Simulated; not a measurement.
An unnamed-code run. Input:

Unnamed-code input:
```yaml
crystal:
  lattice:
    - [3.1397801994, 0.0, 0.0]
    - [0.0, 3.1397801994, 0.0]
    - [0.0, 0.0, 4.291477604]
  atoms:
    - { symbol: Zr, position: [0.5, 0.5, 0.5] }
    - { symbol: Hg, position: [0.0, 0.0, 0.0] }
kpoints:
  mp_grid: { grid: [13, 13, 10] }
  band_path:
    path:
      - [[0.0, 0.0, 0.0], [0.0, 0.5, 0.0], [0.5, 0.5, 0.0], [0.0, 0.0, 0.0], [0.0, 0.0, 0.5], [0.0, 0.5, 0.5], [0.5, 0.5, 0.5], [0.0, 0.0, 0.5]]  # Γ-X-M-Γ-Z-R-A-Z
      - [[0.0, 0.5, 0.0], [0.0, 0.5, 0.5]]  # X-R
      - [[0.5, 0.5, 0.0], [0.5, 0.5, 0.5]]  # M-A
    npoints: 12
hamiltonian:
  xc: r2scan
  pseudopotentials: { kind: paw }
scf:
  n_extra_bands: 8
  convergence: { dr2_threshold: 0.0000000001 }
  occupations: { method: gaussian, width: 0.1 }
checkpoint: { write: metal.run }
output:
  forces: true
  stress: true
  eigenvalues: true
  cutoff_correction: 700 eV
  dos:
    e_range: [-15.0, 12.0]
    de: 0.05
    nscf_kmesh: { grid: [20, 20, 15] }
    projected: { site_lists: { cell: [Hg, Zr] } }
```

Output (shortened):

```
Pseudopotentials: kind: paw
Pseudopotential: Zr, paw, valence charge 12
Pseudopotential: Hg, paw, valence charge 20
Functional definition: r2SCAN
Crystal: 2 atoms, lattice volume = 42.306 Å³
Basis set: ecut = 500 eV, 1067 PW (Γ), exchange–correlation on 96×96×128 points (64 copies of the dense FFT grid, shifted against one another)
Bands: 24, of which v1, the nominal top of the filled ones, is band 16 counted from 1 (15 counted from 0)
Symmetry: 16 space group operations
Space group: P4/mmm (ITA 123), of the structure as read, at distance tolerance 3.5e-5 Å
k-points: 168 of 1690
PAW frozen core: Zr, regenerated for the run's functional
PAW frozen core: Hg, regenerated for the run's functional
Initial wavefunctions: pseudopotential atomic-orbital guess
Eigensolver: davidson
Functional: x = r2scan, c = r2scan; τ floored in thin density (d = 2e-4 eV/Å³)
SCF iter   1: F=—  HF=-18023.315970 eV  |F-HF|=—  |Δ(HF+E_count)|=         —  Δρ=9.46e-3  dr2=6.91e-2  dr2_τ=1.43e-2  ethr=1.77e-3  ⟨swp⟩=5.0  Hψ=16495  notcnv=0  defer=75
all-band conjugate gradients solve this SCF's bands
preconditioner: auto → Kerker (q_TF=auto, 2.604 Å⁻¹)
SCF iter   2: F=—  HF=-18023.336654 eV  |F-HF|=—  |Δ(HF+E_count)|=   2.07e-2  Δρ=5.40e-3  dr2=2.15e-2  dr2_τ=8.22e-4  ethr=2.16e-4  ⟨swp⟩=2.0  Hψ=6174  notcnv=0  defer=488
SCF iter   3: F=—  HF=-18023.333695 eV  |F-HF|=—  |Δ(HF+E_count)|=   2.96e-3  Δρ=1.32e-3  dr2=8.90e-4  dr2_τ=9.78e-5  ethr=6.71e-5  ⟨swp⟩=2.6  Hψ=5437  notcnv=0  defer=488
SCF iter   4: F=—  HF=-18023.333971 eV  |F-HF|=—  |Δ(HF+E_count)|=   2.76e-4  Δρ=4.88e-4  dr2=1.71e-4  dr2_τ=7.04e-6  ethr=2.78e-6  ⟨swp⟩=2.4  Hψ=5618  notcnv=0  defer=488
SCF iter   5: F=—  HF=-18023.334067 eV  |F-HF|=—  |Δ(HF+E_count)|=   9.55e-5  Δρ=1.58e-4  dr2=1.32e-5  dr2_τ=7.47e-7  ethr=5.35e-7  ⟨swp⟩=2.0  Hψ=4833  notcnv=0  defer=488
SCF iter   6: F=—  HF=-18023.334079 eV  |F-HF|=—  |Δ(HF+E_count)|=   1.27e-5  Δρ=5.67e-5  dr2=2.10e-6  dr2_τ=1.20e-7  ethr=4.13e-8  ⟨swp⟩=2.0  Hψ=4928  notcnv=0  defer=488
SCF iter   7: F=—  HF=-18023.334085 eV  |F-HF|=—  |Δ(HF+E_count)|=   6.17e-6  Δρ=1.21e-5  dr2=5.97e-8  dr2_τ=5.50e-9  ethr=6.58e-9  ⟨swp⟩=2.0  Hψ=5303  notcnv=0  defer=488
SCF iter   8: F=—  HF=-18023.334085 eV  |F-HF|=—  |Δ(HF+E_count)|=   6.98e-8  Δρ=3.33e-6  dr2=6.32e-9  dr2_τ=1.85e-10  ethr=1.87e-10  ⟨swp⟩=2.0  Hψ=4896  notcnv=0  defer=488
SCF iter  10: F=-18023.334085 eV  HF=-18023.334085 eV  |F-HF|=2.18e-11  |Δ(HF+E_count)|=  2.36e-10  Δρ=1.68e-7  dr2=8.99e-12  dr2_τ=5.25e-13  ethr=1.00e-12  ⟨swp⟩=8.8  Hψ=16424  notcnv=0
SCF 1 converged in 10 iterations: F = -18023.334085 eV  dr2 = 8.99e-12
NSCF: frozen V_eff on 111 k-points
NSCF: frozen V_eff on 528 k-points
SCF converged after 10 iterations
Free energy (F): -18023.334085 eV
Harris-Foulkes:  -18023.334085 eV  (|F-HF|=2.18e-11)
Internal energy: -18023.324093 eV  (E = F + TS)
E sigma→0 (E₀):  -18023.329089 eV
Entropy (-TS):   -0.009993 eV (-4.996 meV/atom)
Estimated correction to a cutoff of 700 eV: -0.005012 eV
Fermi energy:    16.453217 eV
--- Per-component energies (eV) ---
  E_band       = -466.029781
  E_kinetic    = 935.983860
  E_local      = -3121.207175  (includes V_loc(G=0)·N_el)
  E_nonlocal   = 150.269815
  E_hartree    = 1288.450133
  E_xc         = -365.309423
  E_vxc        = -503.296781  (∫ρ·V_xc dr)
  E_paw        = -12939.935450  (= ΣΔE_a)
  E_vpaw       = -537.510213  (= ΣTr[D̂ρ^β])
  E_aug_tail   = 0.000380  (compensation charges beyond the density's cutoff)
  E_vtau       = 32.830079  (kinetic-family band-sum trace: ∫τ·v_τ [+ j·A + Jᵃ·Aᵃ] dr)
  E_ewald      = -3971.262564
  E_core_change = -0.313669  (= ΣΔE_core)
  E_smearing   = -0.009993  (= −TS)
  E_closure    =  0.000000  (closes the sum)
  Σ components = -18023.334085   (vs F -18023.334085, Δ=0.00e0)
  [band-id]    e_kinetic+e_local+e_nonlocal+2·e_hartree+e_vxc+e_vpaw+e_augmentation_tail+e_vtau = -466.029768   (vs E_band -466.029781, Δ=1.26e-5)
--- Forces (eV/Å), atoms counted from 1 ---
  atom   1  Zr     0.00000000     0.00000000     0.00000000
  atom   2  Hg     0.00000000     0.00000000     0.00000000
  max |Σ_I F_I| component: 0.0 eV/Å
--- Stress (GPa, compression-positive) ---
        0.003827       0.000000       0.000000
        0.000000       0.003827       0.000000
        0.000000       0.000000      -0.004098
  P = ⅓ Tr σ = 0.0012 GPa (0.012 kbar)
  The stress holds the Pulay correction. Without it, at fixed plane waves, as pw.x and ABINIT print it: P = -0.0942 GPa
  The stress includes an estimate of the error left by incomplete SCF convergence (largest component 0.0000 GPa).
--- Band table (eV; the first three rows and the last of 168) ---
  k-point 0: bands = ["-101.3866", "-49.1677", "-49.1576", "-49.1576", "-34.2746", "-11.7507", "-11.2160", "-11.2160", "7.2383", "7.7932", "8.1829", "9.0363", "9.0363", "9.4563", "15.5177", "15.8390", "17.7251", "19.9587", "19.9587", "21.1462", "24.7139", "24.7139", "25.0582", "28.5919"]
  k-point 1: bands = ["-101.3865", "-49.1677", "-49.1576", "-49.1576", "-34.2744", "-11.7552", "-11.2161", "-11.2161", "7.3140", "7.8004", "8.2454", "9.0441", "9.0441", "9.4575", "15.4459", "15.4861", "17.7353", "19.7835", "19.7835", "21.1364", "25.0540", "25.0540", "25.5817", "28.6549"]
  k-point 2: bands = ["-101.3866", "-49.1678", "-49.1576", "-49.1576", "-34.2739", "-11.7672", "-11.2164", "-11.2164", "7.5023", "7.8195", "8.4557", "9.0648", "9.0648", "9.4607", "14.4982", "15.4041", "17.7431", "19.3930", "19.3930", "21.1109", "25.9340", "25.9340", "26.9316", "28.8159"]
  k-point 167: bands = ["-101.3852", "-49.1840", "-49.1840", "-49.1633", "-34.1478", "-11.7784", "-11.7776", "-11.6342", "8.0528", "8.4496", "8.4599", "9.2739", "10.0091", "13.7461", "14.0210", "14.4386", "16.8799", "19.4134", "21.8612", "23.0130", "23.0532", "23.8831", "24.0218", "24.7738"]
  band table: 24 of 24 bands, residual norms ≤ 1.0e-3 eV
```

Cost: around 50 core-seconds (rough) on shared cores.

The first step of the workflow began from a Materials Project structure, measured or hypothetical; the Crystallography Open Database files this formula in space group No. 123, but the cells were not matched. Whether it is the stable phase at ambient conditions was not checked. The cell was relaxed with r²SCAN under the symmetry of its start; its stability against distortions is not shown here. No spin polarisation was allowed. Axis ratios of metals converge slowly with the k-mesh, so a and c are less sure than the volume. Spin–orbit coupling is left out wherever it is not named.

Potentials: the later of the program's two PAW sets.

The unnamed code is a plane-wave DFT program.
